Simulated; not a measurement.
Calculated with an electronic-structure code: Rb2ThF6, single run

Launch command:

```bash
dft run input.yaml --threads 1 --pin off --max-ram 2560MiB --backend cpu --events-out ev --progress --plain --runs-dir out
```

input.yaml:

```yaml
crystal:
  lattice:
    - [3.441675, 5.961152, 0.0]
    - [-3.441675, 5.961152, 0.0]
    - [0.0, 0.0, 3.848647]
  atoms:
    - { symbol: F, position: [0.22, 0.78, 0.5] }
    - { symbol: F, position: [0.78, 0.0, 0.5] }
    - { symbol: F, position: [0.0, 0.22, 0.5] }
    - { symbol: Rb, position: [0.3333, 0.3334, 0.5] }
    - { symbol: Rb, position: [0.6667, 0.6666, 0.5] }
    - { symbol: F, position: [0.64, 0.36, 0.0] }
    - { symbol: F, position: [0.36, 0.0, 0.0] }
    - { symbol: F, position: [0.0, 0.64, 0.0] }
    - { symbol: Th, position: [0.0, 0.0, 0.0] }
  symmetry: { tolerance: 0.0003 }
kpoints:
  mp_grid: { grid: [3, 3, 5], shift: [0, 0, 0] }
magnetization:
  spin_polarized: false
scf:
  occupations: { method: gaussian, width: 0.012 }
hamiltonian:
  pseudopotentials: { kind: paw }
  xc: pbesol
basis:
  ecutwfc: 500
output:
  forces: true
  stress: true
  eigenvalues: true
  write_density: true
  write_potential: true
  elf: true
  volumetric_format: npy
```

Origin of the cell: a database entry, scaled a little.

Output (shortened):

```
SCF iter   1: F=—  HF=-24307.907063 eV  Δρ=1.34e-2  dr2=2.00e-1
SCF iter   2: F=—  HF=-24307.862280 eV  Δρ=3.82e-3  dr2=1.03e-2  defer=17
SCF iter   3: F=—  HF=-24307.860419 eV  Δρ=1.08e-3  dr2=1.00e-3  defer=17
SCF iter   4: F=—  HF=-24307.860972 eV  Δρ=3.56e-4  dr2=1.28e-4  defer=17
SCF iter   5: F=—  HF=-24307.860965 eV  Δρ=8.50e-5  dr2=1.09e-5  defer=17
SCF iter   6: F=—  HF=-24307.860867 eV  Δρ=2.52e-5  dr2=8.16e-7  defer=17
SCF iter   7: F=—  HF=-24307.860868 eV  Δρ=8.91e-6  dr2=1.45e-7
SCF iter   8: F=-24307.860868 eV  HF=-24307.860868 eV  Δρ=1.43e-6  dr2=3.30e-9
SCF 1 converged in 8 iterations: F = -24307.860868 eV  dr2 = 3.30e-9
SCF converged after 8 iterations
Free energy (F): -24307.860868 eV
Harris-Foulkes:  -24307.860868 eV  (|F-HF|=8.21e-9)
Internal energy: -24307.860868 eV  (E = F + TS)
E sigma→0 (E₀):  -24307.860868 eV
Fermi energy:    6.029410 eV
--- Per-component energies (eV) ---
  E_band       = -366.181046
  E_kinetic    = 1842.835252
  E_local      = -5180.885658  (includes V_loc(G=0)·N_el)
  E_nonlocal   = 949.120535
  E_hartree    = 1799.714409
  E_xc         = -1118.210918
  E_vxc        = -1060.945365  (∫ρ·V_xc dr)
  E_paw        = -18171.490986  (= ΣΔE_a)
  E_vpaw       = -515.741600  (= ΣTr[D̂ρ^β])
  E_aug_tail   = 0.005755  (compensation charges beyond the density's cutoff)
  E_ewald      = -4429.588584
  E_core_change = 0.639326  (= ΣΔE_core)
  E_smearing   = -0.000000  (= −TS)
  Σ components = -24307.860868   (vs F -24307.860868, Δ=0.00e0)
--- Forces (eV/Å), atoms counted from 1 ---
  atom   1  F     -0.575317     0.000000     0.000000
  atom   2  F      0.287658     0.498239     0.000000
  atom   3  F      0.287658    -0.498239    -0.000000
  atom   4  Rb     0.000000    -0.000000    -0.000000
  atom   5  Rb     0.000000     0.000000     0.000000
  atom   6  F      1.415786     0.000000    -0.000000
  atom   7  F     -0.707893    -1.226107    -0.000000
  atom   8  F     -0.707893     1.226107     0.000000
  atom   9  Th     0.000000     0.000000    -0.000000
  max |Σ_I F_I| component: 2.21e-16 eV/Å
--- Stress (GPa, compression-positive) ---
       -6.045265       0.000000       0.000000
        0.000000      -6.045265      -0.000000
        0.000000      -0.000000      -4.896525
  P = ⅓ Tr σ = -5.6624 GPa (-56.624 kbar)
```

Caveats: no spin-orbit coupling, though heavy elements are present.

Time: 11 s on 1 thread of Intel(R) Xeon(R) Platinum 8259CL CPU @ 2.50GHz (Skylake/Cascade Lake), on a shared host, peak memory 0.49 GiB, from the program's own first density.
